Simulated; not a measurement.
MgTe (P6_3mc), relaxed with HSE06 (plane waves, PAW): a = b = 4.575 Å, c = 22.359 Å, α = β = 90.00°, γ = 120.00°.

- gap (eV) = 3.28
- B₀ by P(V) fit (GPa) = 37.0

Question: The same phase is relaxed and computed with PBE in the same code. What are the cell and these values now?

Answer: a = 4.6044 Å, b = 4.6044 Å, c = 22.5292 Å, α = 90.00°, β = 90.00°, γ = 120.00°.

- gap (eV): 2.34
- B₀ by P(V) fit (GPa): 33.9

Built on a structure type that need not be the filed one of that space group: MgTe, P6_3mc (Pearson symbol hP12). Standing as an ambient phase not checked: MgTe, P6_3mc (Pearson symbol hP12). All cells were relaxed under the symmetry of their starts (and spin orders); stability against distortions was not tested throughout. Spin–orbit coupling is left out wherever it is not named.

Potentials: the later of the program's two PAW sets.

The program is a plane-wave DFT code.
